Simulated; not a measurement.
A run. Input:

Input:
```yaml
crystal:
  lattice:
    - [2.0058671341, 1.1580879298, 13.1736012703]
    - [-2.0058671341, 1.1580879298, 13.1736012703]
    - [0.0, -2.3161758597, 13.1736012703]
  atoms:
    - { symbol: Cd, position: [0.0, 0.0, 0.0] }
    - { symbol: Cd, position: [0.5, 0.5, 0.5] }
    - { symbol: Br, position: [0.2062020034, 0.2062020034, 0.2062020034] }
    - { symbol: Br, position: [0.7937979966, 0.7937979966, 0.7937979966] }
    - { symbol: Br, position: [0.6271256956, 0.6271256956, 0.6271256956] }
    - { symbol: Br, position: [0.3728743044, 0.3728743044, 0.3728743044] }
kpoints:
  mp_grid: { grid: [8, 8, 8] }
hamiltonian:
  xc: r2scan
  pseudopotentials: { kind: paw }
scf:
  occupations: { method: gaussian, width: 0.01 }
relax:
  f_tol: 0.01
  max_steps: 60
  cell: { stress_tol: 0.008 }
output: { eigenvalues: true }
```

Output (shortened):

```
basis.fft_grid_basis auto: the FFT boxes are laid along the combinations [[1, 0, -1], [0, 1, -1], [0, 0, 1]] of the cell's own vectors, 4.012, 4.012 and 13.376 …
Pseudopotential: Cd, paw, valence charge 20
Pseudopotential: Br, paw, valence charge 7
Functional definition: r2SCAN
Crystal: 6 atoms, lattice volume = 183.611 Å³
Basis set: ecut = 500 eV, 4741 PW (Γ), FFT grids on a1−a3, a2−a3, a3, exchange–correlation on 120×120×400 points (64 copies of the dense FFT grid, shifted against one another)
Bands: 41, of which v1, the nominal top of the filled ones, is band 34 counted from 1 (33 counted from 0)
Symmetry: 12 space group operations
Space group: R-3m (ITA 166), of the structure as read, at distance tolerance 5.7e-5 Å
k-points: 65 of 512
SCF 1 converged in 7 iterations: F = -27714.194308 eV  dr2 = 1.72e-8
relax step   1: F+E_penalty+E_count = -27714.19430819 eV  Δ(F+E_penalty+E_count) = +0.000e0 eV  max|allowed force component| = 5.834e-4 eV/Å  Δτ_max = 0.0000 Å  P = +0.008 GPa  Ω = 183.611 Å³  (7 SCF iters, dr2 threshold 1.00e-7 eV, accepted)
Crystal: 6 atoms, lattice volume = 183.661 Å³
Basis set: ecut = 500 eV, 4739 PW (Γ), FFT grids on a1−a3, a2−a3, a3, exchange–correlation on 120×120×400 points (64 copies of the dense FFT grid, shifted against one another)
SCF 2 converged in 6 iterations: F = -27714.194343 eV  dr2 = 1.94e-10
relax step   2: F+E_penalty+E_count = -27714.19434327 eV  Δ(F+E_penalty+E_count) = -3.508e-5 eV  max|allowed force component| = 2.540e-3 eV/Å  Δτ_max = 0.0002 Å  P = -0.004 GPa  Ω = 183.661 Å³  energy of the carried Pulay correction = -1.164e-5 eV  (6 SCF …
Crystal: 6 atoms, lattice volume = 183.446 Å³
Basis set: ecut = 500 eV, 4733 PW (Γ), FFT grids on a1−a3, a2−a3, a3, exchange–correlation on 120×120×400 points (64 copies of the dense FFT grid, shifted against one another)
SCF 3 converged in 6 iterations: F = -27714.194422 eV  dr2 = 2.88e-10
relax step   3: F+E_penalty+E_count = -27714.19442219 eV  Δ(F+E_penalty+E_count) = -7.892e-5 eV  max|allowed force component| = 2.546e-3 eV/Å  Δτ_max = 0.0027 Å  P = -0.021 GPa  Ω = 183.446 Å³  energy of the carried Pulay correction = +4.158e-5 eV  (6 SCF …
Crystal: 6 atoms, lattice volume = 183.276 Å³
SCF 4 converged in 6 iterations: F = -27714.194473 eV  dr2 = 6.69e-11
relax step   4: F+E_penalty+E_count = -27714.19447265 eV  Δ(F+E_penalty+E_count) = -5.046e-5 eV  max|allowed force component| = 3.340e-4 eV/Å  Δτ_max = 0.0009 Å  P = -0.004 GPa  Ω = 183.276 Å³  energy of the carried Pulay correction = +8.364e-5 eV  (6 SCF …
Crystal: 6 atoms, lattice volume = 183.276 Å³
SCF 5 converged in 6 iterations: F = -27714.194385 eV  dr2 = 2.63e-13
relax step   5: F+E_penalty+E_count = -27714.19438456 eV  Δ(F+E_penalty+E_count) = +8.809e-5 eV  max|allowed force component| = 3.292e-4 eV/Å  Δτ_max = 0.0000 Å  P = -0.004 GPa  Ω = 183.276 Å³  stress off target by 4.38e-3 GPa  SCF on the basis re-selected at …
SCF converged after 6 iterations
Stability not checked: this state was not tested for a lower state beside it, because too few of the mixer's solves of this state at the end of the SCF gave a …
Free energy (F): -27714.194385 eV
Harris-Foulkes:  -27714.194385 eV  (|F-HF|=7.28e-12)
Internal energy: -27714.194385 eV  (E = F + TS)
E sigma→0 (E₀):  -27714.194385 eV
Fermi energy:    4.883791 eV
--- Per-component energies (eV) ---
  E_band       = -1245.444193
  E_kinetic    = 1545.309883
  E_local      = -10848.389691  (includes V_loc(G=0)·N_el)
  E_nonlocal   = 352.625036
  E_hartree    = 4882.756744
  E_xc         = -1337.704913
  E_vxc        = -946.121520  (∫ρ·V_xc dr)
  E_paw        = -17297.040006  (= ΣΔE_a)
  E_vpaw       = -1171.310251  (= ΣTr[D̂ρ^β])
  E_aug_tail   = 0.000012  (compensation charges beyond the density's cutoff)
  E_vtau       = 56.928867  (kinetic-family band-sum trace: ∫τ·v_τ [+ j·A + Jᵃ·Aᵃ] dr)
  E_ewald      = -5009.989134
  E_core_change = -1.762316  (= ΣΔE_core)
  E_smearing   =  0.000000  (= −TS)
  E_closure    =  0.000000  (closes the sum)
  Σ components = -27714.194385   (vs F -27714.194385, Δ=0.00e0)
--- Forces (eV/Å), atoms counted from 1 ---
  atom   1  Cd     0.00000000     0.00000000     0.00000000
  atom   2  Cd     0.00000000     0.00000000     0.00000000
  atom   3  Br     0.00000000     0.00000000    -0.00032864
  atom   4  Br     0.00000000     0.00000000     0.00032864
  atom   5  Br     0.00000000     0.00000000     0.00032916
  atom   6  Br     0.00000000     0.00000000    -0.00032916
  max |Σ_I F_I| component: 0.0 eV/Å
--- Stress (GPa, compression-positive) ---
       -0.004383       0.000000       0.000000
        0.000000      -0.004383       0.000000
        0.000000       0.000000      -0.003900
  P = ⅓ Tr σ = -0.0042 GPa (-0.042 kbar)
--- Band table (eV; the first three rows and the last of 65) ---
  k-point 0: bands = ["-100.3059", "-100.3025", "-60.4812", "-60.4812", "-60.4793", "-60.4777", "-60.4777", "-60.4759", "-10.9800", "-10.8902", "-10.5426", "-10.4348", "-4.0140", "-4.0140", "-4.0105", "-4.0105", "-3.8659", "-3.8505", "-3.7217", "-3.7217", …
  k-point 1: bands = ["-100.3059", "-100.3025", "-60.4813", "-60.4813", "-60.4793", "-60.4778", "-60.4778", "-60.4759", "-10.9185", "-10.8340", "-10.5269", "-10.4280", "-3.9941", "-3.9907", "-3.9825", "-3.9753", "-3.8398", "-3.8270", "-3.7306", "-3.7272", …
  k-point 2: bands = ["-100.3059", "-100.3025", "-60.4816", "-60.4813", "-60.4793", "-60.4781", "-60.4778", "-60.4759", "-10.7611", "-10.6933", "-10.4887", "-10.4144", "-3.9595", "-3.9561", "-3.9114", "-3.8952", "-3.7686", "-3.7609", "-3.7471", "-3.7423", …
  k-point 64: bands = ["-100.3059", "-100.3025", "-60.4812", "-60.4812", "-60.4793", "-60.4777", "-60.4777", "-60.4759", "-10.9421", "-10.9386", "-10.4854", "-10.4816", "-4.0139", "-4.0139", "-4.0105", "-4.0105", "-3.8598", "-3.8564", "-3.7217", "-3.7217", …
--- Relaxed structure (4 steps of the walk, 4 accepted, 1 SCFs on fresh bases) ---
  F+E_penalty+E_count = -27714.19438456 eV   max|allowed force component| = 3.292e-4 eV/Å   (the final SCF, on the basis selected at the relaxed cell)
  cell:  # Å, volume = 183.2763 Å³
    - [2.007342875003739, 1.1589399492226733, 13.130234658838303]
    - [-2.007342875003739, 1.1589399492226733, 13.130234658838303]
    - [0.0, -2.317879898495182, 13.130234658833903]
  atoms:
    - { symbol: Cd, position: [0.0, 0.0, 0.0] }
    - { symbol: Cd, position: [0.5000000000000001, 0.5000000000000001, 0.5] }
    - { symbol: Br, position: [0.2062859850490502, 0.2062859850490502, 0.2062859850490502] }
    - { symbol: Br, position: [0.7937140149509497, 0.7937140149509497, 0.7937140149509497] }
    - { symbol: Br, position: [0.6270422283784457, 0.6270422283784457, 0.6270422283784457] }
    - { symbol: Br, position: [0.3729577716215542, 0.3729577716215542, 0.37295777162155425] }
```

Cost: roughly 4 core-minutes on shared cores.

The first step of the workflow began from a Materials Project structure, measured or hypothetical; the Crystallography Open Database files this formula in space group No. 166, but the cells were not matched. Whether it is the stable phase at ambient conditions was not checked. The cell was relaxed with r²SCAN under the symmetry of its start; its stability against distortions is not shown here. A crystal of weakly bound layers computed without a dispersion correction: the cell and the soft elastic constants depend strongly on that. Spin–orbit coupling is left out wherever it is not named.

Potentials: the later of the program's two PAW sets.

The program is a plane-wave DFT code.
